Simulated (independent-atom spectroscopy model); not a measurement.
**X-ray reflectivity of La₂O₃ / Cu / Rh / Al₂O₃**

Model calculation of the specular X-ray reflectivity by Parratt recursion with Névot-Croce roughness and Henke factors; no beam divergence or background; θ is the grazing angle of incidence, not 2θ. Photon energy 8047.8 eV; layers from the top.

```
layer  density (g/cm³)  thickness (nm)  roughness of its top (nm)
La₂O₃             5.71            1.96                       0.65
   Cu             8.87             1.9                       0.58
   Rh            11.49            16.7                       0.38
Al₂O₃             3.95       substrate                       0.48
```

(θ (°), log₁₀ R): (0.100, -0.02), (0.150, -0.03), (0.200, -0.05), (0.250, -0.06), (0.300, -0.08), (0.350, -0.11), (0.400, -0.16), (0.450, -0.30), (0.500, -1.11), (0.550, -1.32), (0.600, -1.55), (0.650, -3.16), (0.700, -2.44), (0.750, -2.40), (0.800, -2.66), (0.850, -2.77), (0.900, -3.16), (0.950, -3.54), (1.000, -2.95), (1.050, -2.87), (1.100, -3.32), (1.150, -4.99), (1.200, -3.42), (1.250, -3.21), (1.300, -3.50), (1.350, -4.57), (1.400, -4.17), (1.450, -3.77), (1.500, -3.90), (1.550, -4.38), (1.600, -4.51), (1.650, -4.38), (1.700, -4.60), (1.750, -4.75), (1.800, -4.45), (1.850, -4.43), (1.900, -4.89), (1.950, -6.13), (2.000, -4.77), (2.050, -4.50), (2.100, -4.68), (2.150, -5.50), (2.200, -5.66), (2.250, -4.90), (2.300, -4.81), (2.350, -5.13), (2.400, -6.21), (2.450, -5.82), (2.500, -5.29), (2.550, -5.28), (2.600, -5.65), (2.650, -6.87), (2.700, -6.40), (2.750, -5.85), (2.800, -5.80), (2.850, -6.08), (2.900, -6.86), (2.950, -7.43), (3.000, -6.46), (3.050, -6.26)

The reflectivity stays below one half from 0.5° on. Away from its ends the grid shows 11 minima deeper than 0.02 in log₁₀ R, and log₁₀ R is -6.3 at 3.05°.
